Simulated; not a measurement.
A plane-wave DFT run (scalar-relativistic PAW potentials unless the input names others): input and command.

```yaml
crystal:
  lattice:
    - [1.9806529865, 1.1435305349, 6.5200144658]
    - [-1.9806529865, 1.1435305349, 6.5200144658]
    - [0.0, -2.2870610698, 6.5200144658]
  atoms:
    - { symbol: In, position: [0.5038897537, 0.5038897537, 0.5038897537] }
    - { symbol: Zn, position: [-0.0032782887, -0.0032782887, -0.0032782887] }
    - { symbol: P, position: [0.1169250182, 0.1169250182, 0.1169250182] }
    - { symbol: P, position: [0.6324625169, 0.6324625169, 0.6324625169] }
basis:
  ecutwfc: 420
  ecutrho_ratio: 6
kpoints:
  mp_grid: { grid: [12, 12, 12] }
hamiltonian:
  xc: pbesol
scf:
  occupations: { method: gaussian, width: 0.1 }
output:
  forces: true
  eigenvalues: true
  stress: true
```

```bash
dft run input.yaml --threads 1 --pin off --max-ram 2560MiB --backend cpu --events-out ev --progress --plain --runs-dir out
```

Abridged log:
```
Basis set: ecut = 420 eV, 1737 PW (Γ), FFT grids on a1−a3, a2−a3, a3, exchange–correlation on 72×72×120 points (8 copies of the dense FFT grid, shifted against one another)
Bands: 22, of which v1, the nominal top of the filled ones, is band 18 counted from 1 (17 counted from 0)
Symmetry: 6 space group operations
k-points: 189 of 1728 (time reversal used)
SCF iter   1: F=—  HF=-10286.507322 eV  |F-HF|=—  |Δ(HF+E_count)|=         —  Δρ=4.92e-3  dr2=2.90e-2  ethr=1.77e-3  ⟨swp⟩=6.6  Hψ=22230  notcnv=0
SCF iter   2: F=—  HF=-10286.498398 eV  |F-HF|=—  |Δ(HF+E_count)|=   8.92e-3  Δρ=2.48e-3  dr2=9.12e-3  ethr=8.28e-5  ⟨swp⟩=2.9  Hψ=9121  notcnv=0
SCF iter   3: F=—  HF=-10286.497165 eV  |F-HF|=—  |Δ(HF+E_count)|=   1.23e-3  Δρ=2.21e-3  dr2=3.31e-3  ethr=2.61e-5  ⟨swp⟩=2.4  Hψ=6888  notcnv=0
SCF iter   4: F=—  HF=-10286.495885 eV  |F-HF|=—  |Δ(HF+E_count)|=   1.28e-3  Δρ=5.39e-4  dr2=3.22e-4  ethr=9.46e-6  ⟨swp⟩=2.2  Hψ=6023  notcnv=0
SCF iter   5: F=—  HF=-10286.495957 eV  |F-HF|=—  |Δ(HF+E_count)|=   7.27e-5  Δρ=2.46e-4  dr2=8.73e-5  ethr=9.21e-7  ⟨swp⟩=2.0  Hψ=7314  notcnv=0
SCF iter   6: F=—  HF=-10286.495969 eV  |F-HF|=—  |Δ(HF+E_count)|=   1.19e-5  Δρ=1.27e-4  dr2=1.92e-5  ethr=2.50e-7  ⟨swp⟩=2.8  Hψ=7582  notcnv=0
SCF iter   7: F=—  HF=-10286.495971 eV  |F-HF|=—  |Δ(HF+E_count)|=   2.24e-6  Δρ=2.02e-5  dr2=1.12e-6  ethr=5.49e-8  ⟨swp⟩=2.0  Hψ=7225  notcnv=0
SCF iter   8: F=—  HF=-10286.495972 eV  |F-HF|=—  |Δ(HF+E_count)|=   2.71e-7  Δρ=1.00e-5  dr2=1.71e-7  ethr=3.19e-9  ⟨swp⟩=2.2  Hψ=5907  notcnv=0
SCF iter   9: F=-10286.495972 eV  HF=-10286.495972 eV  |F-HF|=4.00e-8  |Δ(HF+E_count)|=   2.23e-9  Δρ=3.85e-6  dr2=6.09e-8  ethr=2.86e-10  ⟨swp⟩=7.6  Hψ=20398  notcnv=0
SCF 1 converged in 9 iterations: F = -10286.495972 eV  dr2 = 6.09e-8
SCF converged after 9 iterations
Free energy (F): -10286.495972 eV
Harris-Foulkes:  -10286.495972 eV  (|F-HF|=4.00e-8)
Internal energy: -10286.486539 eV  (E = F + TS)
E sigma→0 (E₀):  -10286.491255 eV
Entropy (-TS):   -0.009432 eV (-2.358 meV/atom)
Fermi energy:    6.323923 eV
--- Forces (eV/Å), atoms counted from 1 ---
  atom   1  In     0.00000000     0.00000000     0.00124086
  atom   2  Zn     0.00000000     0.00000000    -0.00085216
  atom   3  P      0.00000000     0.00000000     0.00261295
  atom   4  P      0.00000000     0.00000000    -0.00299554
--- Stress (GPa, compression-positive) ---
       -0.022624       0.000000       0.000000
        0.000000      -0.022624       0.000000
        0.000000       0.000000      -0.038699
  P = ⅓ Tr σ = -0.0280 GPa (-0.280 kbar)
```

Apart from outputs, empty bands and the relaxation, which only the reference makes, the input differs from a reference run on usual settings in basis.ecutrho_ratio: not typed → 6. The reference, at the same geometry, ended its own course with pressure -0.03 GPa, largest force 0.003 eV/Å, no gap on the mesh. This run converged in 9 SCF iterations with an energy at zero smearing within 0.01 meV/atom of the reference's, pressure -0.03 GPa, largest force 0.003 eV/Å, no gap on the mesh.

It took 37 s on 1 thread of Arm Neoverse V2 (shared host), peak memory 0.59 GiB.